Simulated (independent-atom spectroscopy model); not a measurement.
# GdCrB₄: ion backscattering

Material: GdCrB₄, density 7.052 g/cm³ (from a DFT-relaxed cell). Simulated ion backscattering from a thin film (Rutherford cross sections with L'Ecuyer screening, mean atomic weights, no energy loss or resonances); ideal resolution, and atoms about as light as the ion give no peak.

Conditions: 2.3 MeV ⁴He ions, scattering angle 120°.

```tsv
energy (keV)	assignment	relative intensity	kinematic factor	cross section (b/sr)
711	B	2.1	0.3093	0.0368
1825	Cr	14.1	0.7934	0.994
2131	Gd	100.0	0.9265	7.05
```

Question: How do the shares of the listed intensity compare with the atomic fractions?

Answer: Gd: 86.1 % of the intensity, 16.7 % of the atoms; Cr: 12.1 % of the intensity, 16.7 % of the atoms; B: 1.8 % of the intensity, 66.7 % of the atoms. The Rutherford cross section grows roughly as Z².
